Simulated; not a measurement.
Nb2O5:
```xyz
14
Lattice="6.3972 2.4465 0.0000 -6.3972 2.4465 0.0000 -1.4020 0.0000 5.3993" Properties=species:S:1:pos:R:3 pbc="T T T"
Nb    -2.1441     1.1855     1.3445
Nb     0.7421     3.7076     4.0548
Nb     1.4431     1.1855     1.3551
Nb    -2.8450     3.7076     4.0442
O     -3.9478     2.1041     0.6911
O      2.5459     2.7890     4.7082
O      3.2469     2.1041     2.0086
O     -4.6488     2.7890     3.3907
O     -1.0515     4.3758     4.0495
O     -0.3505     0.5173     1.3498
O      0.0414     2.1789     5.2551
O     -1.4433     2.7142     0.1442
O     -2.1443     2.1789     2.8438
O      0.7424     2.7142     2.5555
```

This is the r²SCAN-relaxed structure. Tensor components refer to the Cartesian frame of this cell.

Question: All from plane-wave PAW r²SCAN, unless another level is named. Estimate the electron effective mass.

Answer: 0.60, 2.4, 3.0 mₑ (principal values).

Question: What about the formation energy from the elements (no fitted shifts)?

Answer: -2.86 eV/atom.

Question: Predict the conduction-band minimum.

Answer: off the standard path, at k = (0.380, -0.380, -0.365).

Space group C2/c. The first step of the workflow began from a Materials Project structure, measured or hypothetical; the Crystallography Open Database files this formula in space group No. 15, but the cells were not matched. Whether it is the stable phase at ambient conditions was not checked. The cell was relaxed with r²SCAN under the symmetry of its start; whether a distortion lowers the energy is not shown. No spin polarisation was allowed. The references are the lowest solids computed at this level, not always the standard phases (solids in place of the gases). Scalar-relativistic: spin–orbit coupling is off unless named, which matters more the heavier the elements.

Potentials: the later of the program's two PAW sets.

Edges and masses are those of Kohn–Sham bands, whose gap is no quasiparticle gap.
